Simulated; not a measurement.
Al₂ZnSe₄ (space group I-4)

```xyz
7
Lattice="-2.7579 2.7579 5.4148 2.7579 -2.7579 5.4148 2.7579 2.7579 -5.4148" Properties=species:S:1:pos:R:3 pbc="T T T"
Al     2.7579     0.0000     2.7074
Al     0.0000     0.0000     5.4148
Zn     0.0000     0.0000     0.0000
Se     1.4267    -1.2891     6.8612
Se     1.4689     1.3312    -1.4464
Se     1.3312     4.0470     1.4464
Se     1.2891     1.4267     3.9684
```

The volume is varied about the relaxed value V₀ at fixed cell shape. The atoms relax within the cell's symmetry.

Method: PBEsol (plane waves to 420 eV, PAW, scalar-relativistic). k mesh 9×9×9 (Γ-centred), Fermi-Dirac smearing 0.05 eV. Energies are smeared free energies. Compression counts positive. With the shape held, the modulus is that of even scaling; a crystal free to change shape is softer. Al2ZnSe4 was relaxed with its symmetry unable to fall. ΔE is measured from the relaxed starting cell.

```csv
V (Å³/atom),ΔE (meV/atom)
21.181,38.6
21.770,20.5
22.358,8.7
22.946,2.1
23.535,0.0
24.123,1.9
24.712,7.2
25.300,withheld
25.888,26.3
```

Task: Fit a third-order Birch-Murnaghan form (E₀, V₀, B₀, B₀′ free) to the given rows and predict ΔE at V = 25.300.

Result: Least squares on the 8 given rows: ΔE = E₀ + (9V₀B₀/16)·y²·[2 + (B₀′ − 4)y], y = (V₀/V)^(2/3) − 1, with V₀ = 23.533 Å³/atom, B₀ = 42.93 GPa (160.2 GPa = 1 eV/Å³; the term in eV is multiplied by 1000), B₀′ = 4.78, E₀ = 0.01 meV/atom; root-mean-square residual 0.03 meV/atom. At 25.300 the fit gives 15.5 meV/atom; the calculation gives 15.4 meV/atom, so the interpolation is off by 0.1 (+0.6 %). For the pressure the fit gives -2.62 GPa against the computed -2.62 GPa.

(A scan under strain: stresses follow from slopes of the energy per volume, elastic moduli from its curvatures.)
